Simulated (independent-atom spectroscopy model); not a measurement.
**Na₃CdPCO₇: ion backscattering**

Material: Na₃CdPCO₇, density 3.308 g/cm³ (from a DFT-relaxed cell). Simulated ion backscattering from a thin film (Rutherford cross sections with L'Ecuyer screening, mean atomic weights, no energy loss or resonances); ideal resolution, and atoms about as light as the ion give no peak.

Input settings:

```yaml
task: "rbs"
elements: ["Na", "Cd", "P", "C", "O"]
counts: [3, 1, 1, 1, 7]
density: 3.308   # g/cm^3
ion: "He"
ion_energy: 2.3   # MeV
scattering_angle: 120   # deg
```

Conditions: 2.3 MeV ⁴He ions, scattering angle 120°.

```csv
energy (keV),assignment,relative intensity,kinematic factor,cross section (b/sr)
809,C,1.4,0.3518,0.0548
1066,O,18.2,0.4635,0.104
1356,Na,15.3,0.5896,0.203
1557,P,9.7,0.6770,0.384
2067,Cd,100.0,0.8986,3.98
```
